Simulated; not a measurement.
Here is the system:

Relaxed TiO₂ (anatase):

```
CELL_PARAMETERS angstrom
     -1.88487     1.88487     4.77774
      1.88487    -1.88487     4.77774
      1.88487     1.88487    -4.77774
ATOMIC_POSITIONS crystal
  Ti 0.50000 0.50000 0.00000
  Ti 0.25000 0.75000 0.50000
  O  0.29253 0.29253 0.00000
  O  0.04253 0.54253 0.50000
  O  0.45747 0.95747 0.50000
  O  0.70747 0.70747 0.00000
```

Scan: atom 6 (O, nearest neighbour Ti at 1.928 Å; its periodic images, 3.77 Å or more away, move with it) is displaced along Cartesian [110], direction (0.707, 0.707, 0.000) in Cartesian axes, by s. The other atoms stay.

All values below come from PBEsol (plane waves to 420 eV, PAW, scalar-relativistic). k mesh 10×10×10 (Γ-centred), Fermi-Dirac smearing 0.05 eV. Energies are smeared free energies. Left out: 4 of 11 points, with atoms too close for the PAW data. The PAW data are the program's earlier set. TiO2 is run without spin polarisation. TiO2 was relaxed with its symmetry unable to fall. ΔE is measured from the undisplaced structure.

The scan covers s from -0.348 to 0.348 Å in 7 points.

Problem. Is the energy the same for equal positive and negative displacements?

Solution. Even: the same for both signs. With its periodic images moving along, the atom's site symmetry in this cell is mm2.

Problem. What is the force constant k = d²E/ds² of this move at s = 0?

Solution. 9.05 eV/Å².

(A displaced cell: forces are minus the slopes of the energy, force constants its curvatures, and phonons follow from these.)
